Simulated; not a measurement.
ScGe$_{2}$P$_{4}$:
```yaml
crystal:
  lattice:
    - [3.68618, 0.00000, 0.00000]
    - [-1.84309, 3.19232, 0.00000]
    - [0.00000, 0.00000, 46.00000]
  atoms:
    - { symbol: P, position: [0.33333, 0.66667, 0.39382] }
    - { symbol: Ge, position: [0.66667, 0.33333, 0.41669] }
    - { symbol: P, position: [0.66667, 0.33333, 0.46687] }
    - { symbol: Sc, position: [0.00000, 0.00000, 0.50000] }
    - { symbol: P, position: [0.33333, 0.66667, 0.53313] }
    - { symbol: Ge, position: [0.33333, 0.66667, 0.58331] }
    - { symbol: P, position: [0.66667, 0.33333, 0.60618] }
```
The layer is periodic in x and y and isolated along z.

Relaxed with PBE.

Task: All from the unnamed program at the PBE level (PAW), unless another level is named. Give the dynamical stability at Γ.

Result: no clearly imaginary mode.

Task: Next, the highest zone-centre frequency?

Result: 407 cm⁻¹.

Space group P-3m1 (MA2Z4 (octahedral core, outer Z over the far inner Z)-type). The layer was typed in or built on a layer type; whether it exists free-standing was not checked. Symmetry was held in the PBE relaxation. The workflow began spin-polarised and lost its moments. The cell computed holds one magnetic atom, so no antiferromagnetic order was within reach. As this level gives no gap, phonon frequencies hold no LO–TO term and depend on the k-mesh and smearing (Fermi–Dirac, 0.1 eV here).

Potentials: the later of the program's two PAW sets.
